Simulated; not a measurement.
ZnInGaO4 (ordered model with Zn and Ga in separate layers; in the real crystal they share their sites at random):
Space group R3m, hexagonal axes (No. 160); a = 3.311 Å, b = 3.311 Å, c = 25.783 Å, α = 90.00°, β = 90.00°, γ = 120.00°

| atom | site | symmetry | x | y | z |
|---|---|---|---|---|---|
| Zn | 3a | 3m | 0.0000 | 0.0000 | 0.2188 |
| In | 3a | 3m | 0.0000 | 0.0000 | 0.0032 |
| Ga | 3a | 3m | 0.0000 | 0.0000 | 0.7870 |
| O | 3a | 3m | 0.0000 | 0.0000 | 0.2956 |
| O | 3a | 3m | 0.0000 | 0.0000 | 0.7112 |
| O | 3a | 3m | 0.0000 | 0.0000 | 0.1209 |
| O | 3a | 3m | 0.0000 | 0.0000 | 0.8633 |
(The calculation used a cell of 7 atoms; values per cell refer to that cell.)

Relaxed at zero pressure with HSE06 in a plane-wave PAW code.

The volume is raised by 3 % and shape and atoms relax at that volume. What pressure results, and how do the axes share the change?

-5.0 GPa; a 1.0 %, b 1.0 %, c 1.1 %; the energy rises by 6 meV/atom.

The gap sampled on the k-mesh is 3.03 eV before. And after?

2.89 eV.

Give the new structure.


Space group R3m, hexagonal axes (No. 160); a = b = 3.342 Å, c = 26.059 Å, α = β = 90.00°, γ = 120.00°

| atom | site | symmetry | x | y | z |
|---|---|---|---|---|---|
| Zn | 3a | 3m | 0.0000 | 0.0000 | 0.2189 |
| In | 3a | 3m | 0.0000 | 0.0000 | 0.0034 |
| Ga | 3a | 3m | 0.0000 | 0.0000 | 0.7869 |
| O | 3a | 3m | 0.0000 | 0.0000 | 0.2958 |
| O | 3a | 3m | 0.0000 | 0.0000 | 0.7112 |
| O | 3a | 3m | 0.0000 | 0.0000 | 0.1208 |
| O | 3a | 3m | 0.0000 | 0.0000 | 0.8630 |

The phase is kept; no other phase was compared at this pressure.

The HSE06 relaxation kept the symmetry of its start. Scalar-relativistic: spin–orbit coupling is off unless named, which matters more the heavier the elements.

Potentials: the later of the program's two PAW sets.
